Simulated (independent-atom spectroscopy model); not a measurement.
Calculated for a thin film: kinematic factor at the mean atomic weight, Rutherford cross section in the laboratory frame with L'Ecuyer screening, area = atoms × cross section. Energy loss, isotope splitting and nuclear resonances are left out, resolution is ideal, and atoms about as light as the ion give no peak. Conditions: 2 MeV ⁴He ions, scattering angle 170°.

Q: Every element of the compound shows at least one peak. Which elements are present, and in what ratio?

| energy (keV) | relative intensity |
| --- | --- |
| 1194 | 22.9 |
| 1592 | 100.0 |

In this model the signal per atom, relative to the largest, is 0.229 for the peak at 1194, 1.00 for the peak at 1592.

A: GaP. Assignments: 1194 P, 1592 Ga. Intensity over signal per atom gives P 22.9/0.229 ≈ 100, Ga 100.0/1.00 ≈ 100, in the ratio 1 : 1.
